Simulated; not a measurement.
MgSe:
```xyz
2
Lattice="0.0000 2.9686 2.9686 2.9686 0.0000 2.9686 2.9686 2.9686 0.0000" Properties=species:S:1:pos:R:3 pbc="T T T"
Se     4.4528     4.4528     4.4528
Mg     0.0000     0.0000     0.0000
```

x, y and z are the axes in which the lattice vectors are written.

**Question.** Give the proper piezoelectric stress tensor with relaxed ions from PBEsol (plane waves, PAW).

**Answer.** In C/m², rows x, y, z, Voigt columns; mesh uncertainty up to 0.00.
```
 0.00   0.00   0.00  -0.23   0.00   0.00
 0.00   0.00   0.00   0.00  -0.23   0.00
 0.00   0.00   0.00   0.00   0.00  -0.23
```

The elastic tensor of the same run (GPa):

```
58.6  42.0  42.0   0.0   0.0   0.0
42.0  58.6  42.0   0.0   0.0   0.0
42.0  42.0  58.6   0.0   0.0   0.0
 0.0   0.0   0.0  22.3   0.0   0.0
 0.0   0.0   0.0   0.0  22.3   0.0
 0.0   0.0   0.0   0.0   0.0  22.3
```

**Question.** Convert to strain constants d = e·S.

**Answer.** In pC/N:
```
  0.0    0.0    0.0  -10.1    0.0    0.0
  0.0    0.0    0.0    0.0  -10.1    0.0
  0.0    0.0    0.0    0.0    0.0  -10.1
```

Space group F-43m (zinc blende). The cell is a constructed one: a structure type filled with these elements; the Crystallography Open Database copy checked does not list it. COD files the formula under space group No. 225, so this cell is another polymorph or a model. Whether it is the stable phase at ambient conditions was not checked. The cell was relaxed with PBEsol under the symmetry of its start; phonons on a q-mesh show no instability.

Potentials: the later of the program's two PAW sets.
